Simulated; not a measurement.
Given:

Ga₂O₃:
```cif
data_Ga2O3
_chemical_formula_sum 'Ga2 O3'
_space_group_name_H-M_alt 'P 1'
_space_group_IT_number 1
_cell_length_a 2.99315
_cell_length_b 2.99315
_cell_length_c 6.97176
_cell_angle_alpha 90.000
_cell_angle_beta 90.000
_cell_angle_gamma 120.000
loop_
_space_group_symop_operation_xyz
  'x, y, z'
loop_
_atom_site_label
_atom_site_type_symbol
_atom_site_fract_x
_atom_site_fract_y
_atom_site_fract_z
_atom_site_occupancy
Ga1 Ga 0.33333 0.66667 0.20010 1
Ga2 Ga 0.66667 0.33333 0.79990 1
O1 O 0.00000 0.00000 0.00000 1
O2 O 0.33333 0.66667 0.69504 1
O3 O 0.66667 0.33333 0.30496 1
```

This is the PBEsol-relaxed structure.

Problem. All from the unnamed program at the PBEsol level (PAW), unless another level is named. Predict the Born charges (a third of the trace).

Solution. Ga +2.97, O -2.29 to -1.83 e.

Problem. Give the electronic dielectric constant ε∞ (DFPT).

Solution. 4.41 (xx = yy), 3.36 (zz).

Space group P-3m1 (La2O3 or Ni2Al3 type). The cell is a constructed one: a structure type filled with these elements; neither database checked (COD, Materials Project) lists it. It is not the phase usual at ambient conditions (space group No. 12, 167). The cell was relaxed with PBEsol under the symmetry of its start. At this level the phase is dynamically unstable (imaginary phonons). Scalar-relativistic: spin–orbit coupling is off unless named, which matters more the heavier the elements.

Potentials: the later of the program's two PAW sets.
